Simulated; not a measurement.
Data:

BeTe:
```cif
data_Be2Te2
_chemical_formula_sum 'Be2 Te2'
_space_group_name_H-M_alt 'P63/mmc'
_space_group_IT_number 194
_space_group_name_Hall '-P 6c 2c'
_cell_length_a 3.80127
_cell_length_b 3.80127
_cell_length_c 5.97750
_cell_angle_alpha 90.000
_cell_angle_beta 90.000
_cell_angle_gamma 120.000
loop_
_atom_site_label
_atom_site_type_symbol
_atom_site_symmetry_multiplicity
_atom_site_Wyckoff_symbol
_atom_site_fract_x
_atom_site_fract_y
_atom_site_fract_z
_atom_site_occupancy
Be1 Be 2 a 0.00000 0.00000 0.00000 1
Te1 Te 2 c 0.33333 0.66667 0.25000 1
```

This is the PBEsol-relaxed structure.

Task: All from PBEsol (plane waves, PAW), unless another level is named. Predict the electronic character.

Result: metallic (no gap).

Task: Predict the density of states at the Fermi level.

Result: 0.14 states/eV per atom (mean over ±0.08 eV).

Task: What about the formation energy from the elements (no fitted shifts)?

Result: 0.077 eV/atom.

Task: Predict the gap with spin–orbit coupling.

Result: none (metallic).

Space group P6_3/mmc (NiAs type). This is a known high-pressure phase of the composition, computed here at zero pressure and temperature. The PBEsol relaxation kept the symmetry of its start. At this level the phase is dynamically unstable (imaginary phonons). The references are the lowest solids computed at this level, not always the standard phases. Spin–orbit coupling is left out wherever it is not named.

Potentials: the earlier of the program's two PAW sets. The files were generated under PBE; for other functionals the program regenerates the frozen cores, and for LDA and PBEsol the local potential too.
